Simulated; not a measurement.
zincblende-structured PaBi

Level of theory: DFT, PBE+U (U_eff = 3 eV on Pa 5f), scalar-relativistic, collinear spin; plane waves to 420 eV with PAW datasets, Γ-centred 4×4×4 mesh, 0.05 eV Gaussian smearing. The datasets are the program's generated set soft_2.

```yaml
crystal:
  lattice:
    - [0.00000, 3.57734, 3.57734]
    - [3.57734, 0.00000, 3.57734]
    - [3.57734, 3.57734, 0.00000]
  atoms:
    - { symbol: Pa, position: [0.00000, 0.00000, 0.00000] }
    - { symbol: Bi, position: [0.25000, 0.25000, 0.25000] }
```

This is a trial structure: such lanthanide and actinide compounds mostly take the rock-salt structure.

Starting moments: Pa 1.2 μB on each such atom, all parallel.

Two runs on this cell, alike but for how the open shells were started and searched, both converged. The ends of their outputs, energies left out:

Run A:

```
Magnetization: 1.2193 μB (14.6097 up, 13.3903 down)
Absolute magnetization: 1.3036 μB (∫|ρ↑−ρ↓|, with the PAW one-centre terms)
Per-site moments (μB) at R_I (Å): [(1.02510, 1.27795), (-0.02125, 1.27795)]
Entropy (-TS):   -0.005058 eV (-2.529 meV/atom)
Fermi energy:    8.873873 eV
--- Stress (GPa, compression-positive) ---
       -0.015797       0.000000       0.000000
        0.000000      -0.015797       0.000000
        0.000000       0.000000      -0.015797
  P = ⅓ Tr σ = -0.0158 GPa (-0.158 kbar)
--- Löwdin populations: 2 sites ---
  site symbol       q [e]    m [muB]
     0     Pa     12.7849     1.2650
     1     Bi     15.1231    -0.0576
--- Occupation matrices: 1 shell (run DFT+U table (all-electron-ortho-atomic); ε = 4.49e-4) ---
  Pa0 f_5F up     Tr n = 1.1723  λ = 0.027 0.027 0.027 0.037 0.037 0.037 0.983  [3× z3 0.33 (T2 1.00) T2(1.00) | 3× z(x2-y2) 0.33 (T1 1.00) T1(1.00) | xyz 1.00 (A1 1.00) A1(1.00)]
  Pa0 f_5F dn     Tr n = 0.1581  λ = 0.020 0.020 0.020 0.022 0.025 0.025 0.025  [3× z3 0.33 (T2 1.00) T2(1.00) | xyz 1.00 (A1 1.00) A1(1.00) | 3× z(x2-y2) 0.33 (T1 1.00) T1(1.00)]
```

Run B:

```
Magnetization: 2.0000 μB (15.0000 up, 13.0000 down)
Absolute magnetization: 2.1502 μB (∫|ρ↑−ρ↓|, with the PAW one-centre terms)
Per-site moments (μB) at R_I (Å): [(1.64634, 1.27795), (-0.04184, 1.27795)]
Entropy (-TS):   -0.001968 eV (-0.984 meV/atom)
Fermi energy:    8.420314 eV
--- Stress (GPa, compression-positive) ---
        2.644601       0.000004      -0.000018
        0.000003       2.421065       0.000010
       -0.000018       0.000009       2.596167
  P = ⅓ Tr σ = 2.5539 GPa (25.539 kbar)
--- Löwdin populations: 2 sites ---
  site symbol       q [e]    m [muB]
     0     Pa     12.6989     2.1047
     1     Bi     15.2442    -0.1253
--- Occupation matrices: 1 shell (run DFT+U table (all-electron-ortho-atomic); ε = 1.51e-2) ---
  Pa0 f_5F up     Tr n = 1.8214  λ = 0.008 0.011 0.011 0.015 0.015 0.834 0.927  [5× z3 0.20 (T2 0.53) T2(0.53) | yz2 1.00 (T1 0.67) T1(0.67) | xyz 1.00 (A1 1.00) A1(1.00)]
  Pa0 f_5F dn     Tr n = 0.0812  λ = 0.008 0.009 0.011 0.012 0.013 0.014 0.014  [7× z3 0.14 (T1 0.43) T1(0.43)]
```

Task: Which run ended in a state above the other, and by how much?

Result: Run A, by 44 meV/atom. The Hubbard penalty (U/2) Σ λ(1 − λ), summed over the shells' natural occupations, is 0.53 eV in it and 0.52 eV in the other, beside a total difference of 0.09 eV a cell: the difference lies mostly elsewhere, in which orbitals are filled and how they bond. In the program's symmetry labels (of the site's group or the nearest higher one, in the neighbours' frame), the partly filled channel of Pa holds 1.0 in A1 in the higher state and 0.9 in A1, 0.6 in T1, 0.3 in T2 in the lower.

Task: How was each started, and what does that suggest?

Result: The higher one: from atoms, symmetry kept, no search for lower states. The lower one: typed occupation matrices (real harmonics drawn at random), symmetry off. That state was reached by 1 of 5 converged starts: typed occupation matrices (real harmonics drawn at random), symmetry off. Convergence alone doesn't show that the lowest state was found, so several starts are run and the lowest energy is kept. Here keeping the full symmetry without a search trapped the shell.

λ are the eigenvalues of the shell's occupation matrix; the brackets give the leading real orbital and the representation of each set, with weights.

These numbers lack spin–orbit coupling. Site moments are of spin, integrated over atomic spheres. Outside insulating oxides and halides a U of this size tends to overlocalise the f electrons and swell the cell by several per cent or more; the magnetism that it makes in a metal isn't a prediction either. The k-mesh is coarse, so small energy differences aren't converged.

The program flagged the lower state as a possible saddle point.

The pressure of the lower state is 2.6 GPa, since the cell was relaxed in another state.

Cost: 5 of the runs behind this (PBE+U single point; inputs of 2 atoms) took 23 s to 1.9 min of wall time each (median 41 s), on 2 threads (processor not recorded). The program was a development build.
